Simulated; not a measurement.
# How far is this CsI₃ from the hull?

These are results of DFT PBE, scalar-relativistic, plane waves, PAW, not measurements. All cells share a 420 eV cutoff and Γ-centred k meshes spaced at most about 0.3 Å⁻¹ (about 0.25 or finer for metals, 2π included). No spin polarisation.

The zero of energy is the elements' standard structures at the same level; no fitted shifts are applied.

All energies are static (0 K, no zero-point motion). No dispersion correction is applied, so the spacing and binding between layers, chains or molecules are poorly described (I4/mmm), and this can change margins and order among such cells. These runs have no spin–orbit coupling, which can matter for I. A magnetic state wasn't ruled out in cells without spin, among them I4/mmm. The reference form of I is held partly by dispersion forces, which this level lacks.

The competitors are the elements and 4 reference phases of this chemical system (from databases or known types: Cs3I, CsI, CsI3, CsI4), relaxed at the same level; other known phases may be missing.

The candidate was reached from: Sm3Cd type (I4/mmm).

```
CELL_PARAMETERS angstrom
-2.49344 2.49344 8.38096
2.49344 -2.49344 8.38096
2.49344 2.49344 -8.38096
ATOMIC_POSITIONS crystal
Cs 0.00000 0.00000 0.00000
I 0.75000 0.25000 0.50000
I 0.25000 0.75000 0.50000
I 0.50000 0.50000 0.00000
```

Problem. Where does it stand against these competitors?

Solution. Not the lowest form: another structure of the same formula lies lower. Its formation energy is -0.568 eV/atom. The lowest competing phase at this composition is this:

```
phase    space group             source  share of atoms  ΔE_f (eV/atom)
 CsI3  Pnma (No. 62)  Materials Project          1.0000          -0.845
```

The candidate lies 0.28 eV/atom above this phase. The candidate matches no cell in the subsets of the Crystallography Open Database and the Materials Project at hand. The margin is far too high for a likely synthesis.
